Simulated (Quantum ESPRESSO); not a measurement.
Space group Fm-3m (No. 225); a = b = c = 6.773 Å, α = β = γ = 90.00°

| atom | site | symmetry | x | y | z |
|---|---|---|---|---|---|
| Na | 8c | -43m | 0.2500 | 0.2500 | 0.2500 |
| Se | 4a | m-3m | 0.0000 | 0.0000 | 0.0000 |
(The calculation used a cell of 3 atoms; values per cell refer to that cell.)

Cell and atoms were relaxed with PBEsol from Materials Project entry mp-1266, within its symmetry.

What does norm-conserving PBE (Quantum ESPRESSO, 88 Ry, no spin-orbit coupling) give for the electronic structure near the Fermi level?

The PBE gap is direct, 2.10 eV at Γ. Spin-orbit splittings are left out.
